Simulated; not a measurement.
**Rb3OCl in 6 trial structures**

Rb3OCl was placed in 6 structures, taken from a database of computed structures, borrowed from other compounds or built from prototypes, and relaxed with PBEsol and then r2SCAN+rVV10 in a PAW code, symmetry kept. Energies are static, from a final single point; gaps are the least over its mesh and special points. Computed values for non-magnetic cells; some structures come from databases, others from prototypes and may be hypothetical.

```csv
start,ends in,volume (Å³/atom),"energy, r2SCAN+rVV10 (meV/atom)","gap, r2SCAN+rVV10 (eV)",shaken (PBEsol)
Ti3ZnN type (No. 63),Cmcm,29.17,0,1.31,not tested
Mn3GeC type (No. 140),I4/mcm,30.09,15,1.13,not tested
V3AsC type (No. 63),Cmcm,29.13,0,1.31,not tested
Ca3SiO type (No. 74),Imma,30.49,18,0.96,not tested
database cell Pm-3m (5 atoms),Pm-3m,31.16,42,0.78,"distorts, same energy"
Cs3BrO type (No. 194),P6_3/mmc,29.70,23,1.60,not tested
```
Energies count from the lowest cell; the last column tells what a randomly displaced small cell does when relaxed without symmetry, which tests only the distortions that fit it.

Of the symmetric cells the lowest is the one started from Ti3ZnN type (No. 63), which ends in Cmcm (No. 63), 15 meV an atom below the next (Mn3GeC type (No. 140)). Other structures, not tried here, could lie lower.

The start from V3AsC type (No. 63) relaxes into the same structure as Ti3ZnN type (No. 63).

The cells in order of energy (the first three):
- Ti3ZnN type (No. 63): Cmcm, 29.17 Å³ an atom. Around Rb lie 2 O at 2.75 Å and 3 Cl at 3.41–3.46 Å; around Rb lie 2 O at 2.74 Å and 2 Cl at 3.27 Å; around Cl lie 8 Rb at 3.27–3.46 Å; around O lie 6 Rb at 2.74–2.75 Å.
- Mn3GeC type (No. 140): I4/mcm, 30.09 Å³ an atom. Rb has 2 O at 2.71 Å and 2 Cl at 3.34 Å; Rb has 2 O at 2.78 Å and 4 Cl at 3.68 Å; Cl has 8 Rb at 3.34–3.68 Å; O has 6 Rb at 2.71–2.78 Å.
- Ca3SiO type (No. 74): Imma, 30.49 Å³ an atom. Rb has 2 O at 2.73 Å and 1 Cl at 3.25 Å; Rb has 2 O at 2.74 Å and 2 Cl at 3.38 Å; Cl has 5 Rb at 3.25–3.38 Å; O has 6 Rb at 2.73–2.74 Å.

The lowest symmetric cell:
```yaml
crystal:
  lattice:
    - [2.05596, -6.78014, 0.00000]
    - [2.05596, 6.78014, 0.00000]
    - [0.00000, 0.00000, 10.46452]
  atoms:
    - { symbol: Rb, position: [0.63028, 0.36972, 0.54267] }
    - { symbol: Rb, position: [0.36972, 0.63028, 0.04267] }
    - { symbol: Rb, position: [0.36972, 0.63028, 0.45733] }
    - { symbol: Rb, position: [0.63028, 0.36972, 0.95733] }
    - { symbol: Rb, position: [0.93928, 0.06072, 0.75000] }
    - { symbol: Rb, position: [0.06072, 0.93928, 0.25000] }
    - { symbol: Cl, position: [0.25160, 0.74840, 0.75000] }
    - { symbol: Cl, position: [0.74840, 0.25160, 0.25000] }
    - { symbol: O, position: [0.00000, 0.00000, 0.50000] }
    - { symbol: O, position: [0.00000, 0.00000, 0.00000] }
```

Wall time of the runs with 5 to 10 atoms in the input: r2SCAN+rVV10 single point (6 runs), 19 to 54 s each; PBEsol relaxation (7 runs), 27 s to 4 min each; r2SCAN+rVV10 relaxation (6 runs), 59 s to 3.6 min each. They ran on 2 to 4 threads of various Arm Neoverse and Intel Xeon processors. Launch command of the longest: `dft run input.yaml --threads 2 --pin off --max-ram 2211MiB --backend cpu --events-out ev --progress --plain --runs-dir out`. Each time covers all that its run computed. The hosts were shared, so the times are rough. The program was a development build.
